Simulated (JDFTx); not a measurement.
System: Li(111) (Fm-3m bulk; lattice of mp-51, not re-optimised at this level), 1x1 cell of 6 atoms in 6 planes, area 8.13 Å² a face, 12.5 Å between the outermost planes in a cell 28.5 Å high; k mesh 8×8×1, Fermi width 0.01 Ha, no spin polarisation. This isn't the element's usual form at ambient conditions.

Level of theory: PBE, GBRV ultrasoft potentials, plane waves to 20/100 Ha; code: a modified build of JDFTx. Vacuum. The outer atoms relax from bulk positions, keeping the cell's symmetry; the lattice is not PBE's own optimum in this code, and that strain can shift the moves by a few hundredths of an ångström. Input:

```
lattice \
  5.7908018465 2.8954009327 0.0000000000 \
  0.0000000000 5.0149815134 0.0000000000 \
  0.0000000000 0.0000000000 53.8571945518
coords-type Lattice
ion Li 0.6666666670 0.6666666670 -0.2194771730 1
ion Li 0.3333333330 0.3333333330 -0.1316863040 0
ion Li 0.0000000000 0.0000000000 -0.0438954350 0
ion Li 0.6666666670 0.6666666670 0.0438954350 0
ion Li 0.3333333330 0.3333333330 0.1316863040 0
ion Li 0.0000000000 0.0000000000 0.2194771730 1
ion-species pseudo/li_pbe_v1.4.upf
elec-cutoff 20 100
elec-ex-corr gga-PBE
coulomb-interaction Slab 001
coulomb-truncation-embed 0 0 0
kpoint-folding 8 8 1
elec-smearing Fermi 0.01
lcao-params 10
elec-n-bands 19
electronic-scf nIterations 100 energyDiffThreshold 1e-07
ionic-minimize nIterations 10 energyDiffThreshold 1e-5 knormThreshold 4e-4
dump-name vac.$VAR
dump End State Ecomponents EigStats BandEigs Forces ElecDensity IonicPositions Fillings Kpoints Dtot
```

### Question
How far do the free atoms of the upper face move along the normal, and how much energy is released?

### Answer
Li (atom 6) -0.07 Å (positive: outward). The free energy falls by 0.006 eV per cell, 6 mJ/m².
